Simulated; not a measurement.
Input file for the program:

Input:
```yaml
crystal:
  lattice:
    - [3.8337277647, 0.0, 0.0]
    - [0.0, 3.8337277647, 0.0]
    - [0.0, 0.0, 3.8337277647]
  atoms:
    - { symbol: Gd, position: [0.5, 0.5, 0.5] }
    - { symbol: Mg, position: [0.0, 0.0, 0.0] }
kpoints:
  mp_grid: { grid: [11, 11, 11] }
hamiltonian:
  xc: r2scan
  pseudopotentials: { kind: paw }
magnetization: { spin_polarized: true }
scf:
  occupations: { method: gaussian, width: 0.1 }
relax:
  f_tol: 0.01
  max_steps: 60
  cell: { stress_tol: 0.008 }
output: { eigenvalues: true, populations: true }
```

Output (shortened):

```
Gd: projections on atomic orbitals take those of the free atom [Kr 4d10] 4f7 5s2 5p6 5d1 6s2, of charge +0.00 (hamiltonian.pseudopotentials.projection_atoms) …
Pseudopotential: Gd, paw, valence charge 18
Pseudopotential: Mg, paw, valence charge 10
Functional definition: r2SCAN
Crystal: 2 atoms, lattice volume = 56.346 Å³
Basis set: ecut = 500 eV, 1365 PW (Γ), exchange–correlation on 120×120×120 points (64 copies of the dense FFT grid, shifted against one another)
Bands: 22, of which v1, the nominal top of the filled ones, is band 14 counted from 1 (13 counted from 0)
Symmetry: 48 space group operations
Space group: Pm-3m (ITA 221), of the structure as read, at distance tolerance 3.8e-5 Å
k-points: 56 of 1331
Mixer restart at iter 1: flushing history
spin=Collinear: Kerker preconditioning applied to the charge; magnetization (m = ρ↑ − ρ↓) channel mixes plain (no charge-response kernel on spin).
SCF 1 converged in 16 iterations: F = -11272.824590 eV  dr2 = 1.78e-9
relax step   1: F+E_penalty+E_count = -11272.82459032 eV  Δ(F+E_penalty+E_count) = +0.000e0 eV  max|allowed force component| = 0.0 eV/Å  Δτ_max = 0.0000 Å  P = +0.031 GPa  Ω = 56.346 Å³  (16 SCF iters, dr2 threshold 1.00e-7 eV, accepted)
Crystal: 2 atoms, lattice volume = 56.388 Å³
This step starts from the density that it was given
spin=Collinear: Kerker preconditioning applied to the charge; magnetization (m = ρ↑ − ρ↓) channel mixes plain (no charge-response kernel on spin).
SCF 2 converged in 7 iterations: F = -11272.824585 eV  dr2 = 2.63e-10
relax step   2: F+E_penalty+E_count = -11272.82458488 eV  Δ(F+E_penalty+E_count) = +5.439e-6 eV  max|allowed force component| = 0.0 eV/Å  Δτ_max = 0.0000 Å  P = +0.000 GPa  Ω = 56.388 Å³  energy of the carried Pulay correction = -9.558e-6 eV  (7 SCF iters, …
Crystal: 2 atoms, lattice volume = 56.388 Å³
spin=Collinear: Kerker preconditioning applied to the charge; magnetization (m = ρ↑ − ρ↓) channel mixes plain (no charge-response kernel on spin).
SCF 3 converged in 10 iterations: F = -11272.824599 eV  dr2 = 2.12e-14
relax step   3: F+E_penalty+E_count = -11272.82459857 eV  Δ(F+E_penalty+E_count) = -1.369e-5 eV  max|allowed force component| = 0.0 eV/Å  Δτ_max = 0.0000 Å  P = +0.000 GPa  Ω = 56.388 Å³  stress off target by 3.83e-4 GPa  SCF on the basis re-selected at this …
the relaxation's final electronic state is not compared with the one that a single-point calculation of its input finds at the relaxed geometry …
SCF converged after 10 iterations
Stability not checked (another_mixer)
Magnetization: 7.9423 μB (17.9711 up, 10.0289 down)
Absolute magnetization: 7.9483 μB (∫|ρ↑−ρ↓|, with the PAW one-centre terms)
Spin contamination: 0.0310 ħ² per cell (⟨S²⟩ above its minimum at these occupations)
Per-site moments (μB) at R_I (Å): [(7.415524703601577, 1.369882354077078), (0.04108404407250442, 1.369882354077078)]
Free energy (F): -11272.824599 eV
Harris-Foulkes:  -11272.824599 eV  (|F-HF|=3.64e-12)
Internal energy: -11272.815877 eV  (E = F + TS)
E sigma→0 (E₀):  -11272.820238 eV
Entropy (-TS):   -0.008721 eV (-4.361 meV/atom)
Fermi energy:    9.305204 eV
--- Per-component energies (eV) ---
  E_band       = -430.754595
  E_kinetic    = 477.058308
  E_local      = -3780.467356  (includes V_loc(G=0)·N_el)
  E_nonlocal   = 379.698928
  E_hartree    = 1466.658095
  E_xc         = -251.793224
  E_vxc        = -321.070601  (∫ρ·V_xc dr)
  E_paw        = -6763.511246  (= ΣΔE_a)
  E_vpaw       = -137.139347  (= ΣTr[D̂ρ^β])
  E_aug_tail   = -0.000001  (compensation charges beyond the density's cutoff)
  E_vtau       = 17.849292  (kinetic-family band-sum trace: ∫τ·v_τ [+ j·A + Jᵃ·Aᵃ] dr)
  E_ewald      = -2800.772497
  E_core_change = 0.313117  (= ΣΔE_core)
  E_smearing   = -0.008721  (= −TS)
  E_closure    = 0.000000  (closes the sum)
  Σ components = -11272.824599   (vs F -11272.824599, Δ=0.00e0)
--- Forces (eV/Å), atoms counted from 1 ---
  atom   1  Gd     0.00000000     0.00000000     0.00000000
  atom   2  Mg     0.00000000     0.00000000     0.00000000
  max |Σ_I F_I| component: 0.0 eV/Å
--- Stress (GPa, compression-positive) ---
        0.000383       0.000000       0.000000
        0.000000       0.000383       0.000000
        0.000000       0.000000       0.000383
  P = ⅓ Tr σ = 0.0004 GPa (0.004 kbar)
--- Band table (eV; the first three rows and the last of 112) ---
  k-point 0 ↑: bands = ["-68.9773", "-37.8869", "-34.0775", "-34.0775", "-34.0775", "-14.5159", "-14.5159", "-14.5159", "3.1056", "3.6539", "3.6539", "3.6539", "3.6600", "3.6600", "3.6600", "3.6876", "8.2996", "8.2996", "12.8634", "12.8634", "12.8634", "14.2049"]
  k-point 1 ↑: bands = ["-68.9773", "-37.8861", "-34.0777", "-34.0775", "-34.0775", "-14.5350", "-14.5144", "-14.5144", "3.2203", "3.6522", "3.6550", "3.6550", "3.6557", "3.6615", "3.6615", "3.6869", "8.3170", "8.3502", "12.4690", "12.4690", "12.8862", "13.8407"]
  k-point 2 ↑: bands = ["-68.9773", "-37.8839", "-34.0781", "-34.0775", "-34.0775", "-14.5856", "-14.5103", "-14.5103", "3.5541", "3.6451", "3.6476", "3.6565", "3.6565", "3.6672", "3.6672", "3.6850", "8.2792", "8.4927", "11.8346", "11.8346", "12.9485", "13.2609"]
  k-point 55 ↓: bands = ["-68.9773", "-34.0773", "-34.0773", "-34.0773", "-34.0138", "-11.8806", "-11.8798", "-11.8798", "8.1080", "8.3177", "8.3177", "10.2448", "10.8574", "10.8604", "10.8604", "10.9164", "10.9211", "10.9211", "12.3843", "13.7917", "13.9750", "13.9750"]
--- Relaxed structure (2 steps of the walk, 2 accepted, 1 SCFs on fresh bases) ---
  F+E_penalty+E_count = -11272.82459857 eV   max|allowed force component| = 0.0 eV/Å   (the final SCF, on the basis selected at the relaxed cell)
  cell:  # Å, volume = 56.3879 Å³
    - [3.8346761012582746, 0.0, 0.0]
    - [0.0, 3.8346761012582746, 0.0]
    - [0.0, 0.0, 3.8346761012582746]
  atoms:
    - { symbol: Gd, position: [0.5, 0.5, 0.5] }
    - { symbol: Mg, position: [0.0, 0.0, 0.0] }
--- Löwdin populations: 2 sites ---
  site symbol       q [e]    m [muB]
     0     Gd     18.6042     7.8663
     1     Mg      8.9926    -0.0354
  spilling = 0.014398 (of n_electrons = 28.000000)
```

Cost: around 80 core-seconds (rough) on shared cores.

The workflow started from a Materials Project entry (that database holds measured and hypothetical structures alike); the Crystallography Open Database files this formula in space group No. 221, but the cells were not matched. Its standing as an ambient phase is unchecked. The r²SCAN relaxation kept the symmetry of its start; its stability against distortions is not shown here. The run shown started spin-polarised, from site moments left out of the input above, and ended ferromagnetic; the last run of the workflow is ferromagnetic, chosen from 3 collinear starts compared on coarse meshes (ties went to the first, and starts can fall back to one state), not a proven ground state. The 4f shell is in the valence, and the state reached may lie above the lowest one. No Hubbard U is applied. Spin–orbit coupling is left out wherever it is not named.

Potentials: the later of the program's two PAW sets.

The program is a plane-wave DFT code.
